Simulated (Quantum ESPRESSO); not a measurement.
Field gradients of Y(HO)$_{3}$ from PBE PAW (JTH datasets; density from pw.x of a modified build of Quantum ESPRESSO, gradients reconstructed from it by a script). The input of pw.x:

```
&CONTROL
  calculation = 'scf'
  prefix = 'x'
  pseudo_dir = './pseudo'
  outdir = './out'
  tprnfor = .true.
/
&SYSTEM
  ibrav = 0
  nat = 14
  ntyp = 3
  ecutwfc = 60
  ecutrho = 240
  occupations = 'fixed'
  nbnd = 36
/
&ELECTRONS
  conv_thr = 1e-11
/
ATOMIC_SPECIES
Y 88.906 Y.GGA_PBE-JTH.UPF
H 1.008 H.GGA_PBE-JTH.UPF
O 15.999 O.GGA_PBE-JTH.UPF
CELL_PARAMETERS angstrom
    6.363120187352     0.000000000000     0.000000000000
   -3.181560093676     5.510623729581     0.000000000000
    0.000000000000     0.000000000000     3.552610000000
ATOMIC_POSITIONS crystal
Y      0.333333000000     0.666667000000     0.250000000000
Y      0.666666333333     0.333333666667     0.750000000000
H      0.861538666667     0.140149333333     0.250000000000
H      0.138460666667     0.859851333333     0.750000000000
H      0.721389666667     0.861539333333     0.750000000000
H      0.278609666667     0.138461333333     0.250000000000
H      0.859850666667     0.721390333333     0.250000000000
H      0.140148666667     0.278610333333     0.750000000000
O      0.603138666667     0.688679333333     0.750000000000
O      0.396860666667     0.311321333333     0.250000000000
O      0.914459666667     0.603139333333     0.250000000000
O      0.085539666667     0.396861333333     0.750000000000
O      0.311320666667     0.914460333333     0.750000000000
O      0.688678666667     0.085540333333     0.250000000000
K_POINTS automatic
4 4 6 0 0 0
```
The geometry is a computed Materials Project entry, not a measured one. It is Y(HO)3 in P6₃/m; whether this form has been observed was not checked. Stability against distortions was not tested. The run has no spin polarisation.

Vzz is the sum of three terms, each taken along its main axis: the smooth valence density, the ions (nucleus and frozen core) with the augmentation charges of all other spheres, and the all-electron minus smooth density in the atom's own sphere. The split hangs on the datasets.  Cores are frozen. Against all-electron runs on small test molecules, this scheme's |Vzz| missed by −3 to +1 % on H, −2 to +6 % on O. Y had no test against all-electron runs.

| site | smooth valence density | ions and other spheres | own sphere | Vzz (a.u.) |
|---|---|---|---|---|
| Y (atoms 1, 2) | -0.117 | 0.115 | ? | ? |
| H (atoms 3, 4, 5, 6, 7, 8) | -1.268 | 1.707 | ? | ? |
| O (atoms 9, 10, 11, 12, 13, 14) | 0.199 | 0.109 | ? | ? |

Q: Complete the blanks.

A: 
- Y (atoms 1, 2), own sphere: -0.465
- Y (atoms 1, 2), Vzz (a.u.): -0.467
- H (atoms 3, 4, 5, 6, 7, 8), own sphere: -0.004
- H (atoms 3, 4, 5, 6, 7, 8), Vzz (a.u.): 0.435
- O (atoms 9, 10, 11, 12, 13, 14), own sphere: 0.945
- O (atoms 9, 10, 11, 12, 13, 14), Vzz (a.u.): 1.253
